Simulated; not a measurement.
SiC:
```yaml
crystal:
  lattice:
    - [3.07127, 0.00000, 0.00000]
    - [-1.53563, 2.65979, 0.00000]
    - [0.00000, 0.00000, 5.03641]
  atoms:
    - { symbol: Si, position: [0.33333, 0.66667, 0.49948] }
    - { symbol: Si, position: [0.66667, 0.33333, 0.99948] }
    - { symbol: C, position: [0.33333, 0.66667, 0.87552] }
    - { symbol: C, position: [0.66667, 0.33333, 0.37552] }
```

Relaxed with HSE06. Special points in fractions of this cell's reciprocal vectors: Γ (0.000, 0.000, 0.000); M (0.500, 0.000, 0.000); K (0.333, 0.333, 0.000); A (0.000, 0.000, 0.500); L (0.500, 0.000, 0.500); H (0.333, 0.333, 0.500).

List the band energies nearest the valence-band maximum at these points for HSE06 (plane waves, PAW).

In eV from the valence-band maximum; about four levels below and three above (degenerate sets whole), none deeper than 8.9 eV; points with the same levels are listed once.

```csv
k,below,above
Γ,-1.46 -1.46 -0.10 0.00 0.00,5.99 7.53 7.93 7.93
M,-5.95 -3.67 -3.53 -1.32,3.74 5.27 8.15
K,-6.87 -6.87 -4.41 -4.41 -4.20,3.17 9.51 10.28 10.28
A,-0.79 -0.79 -0.79 -0.79,7.15 7.15 8.65 8.65 8.65 8.65
L,-2.70 -2.70 -2.54 -2.54,4.29 4.29 6.40 6.40
H,-6.16 -6.16 -1.90 -1.90,6.23 6.23 7.20 7.20
```

Space group P6_3mc (wurtzite). Symmetry was held in the HSE06 relaxation. The hybrid was solved on a coarse mesh, the path and, where they were found, the r²SCAN edge points; its band edges are the extreme levels among these.

Potentials: the earlier of the program's two PAW sets. The files were generated under PBE; for other functionals the program regenerates the frozen cores, and for LDA and PBEsol the local potential too.
